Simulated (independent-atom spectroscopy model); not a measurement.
# Electron backscattering and penetration of Ti₂Te₂P

Material: Ti₂Te₂P, density 5.527 g/cm³ (from a DFT-relaxed cell). Monte Carlo simulation with 6000 electron tracks, free-atom Dirac elastic cross sections and the Joy-Luo stopping power; no straggling, secondaries or channelling.

Beam tilt 30° from the normal.

```csv
beam (keV),backscatter coefficient,mean exit energy / beam energy,depth holding 99 % of tracks (nm),median deposition depth (nm),radius holding 90 % of exits (nm)
5,0.40,0.72,190,53,100
7,0.39,0.71,310,90,180
20,0.41,0.73,1700,490,940
```

Run: 0.81 s of CPU time on 1 thread of Intel(R) Xeon(R) Processor @ 2.60GHz (shared host), peak memory 0.87 GiB.
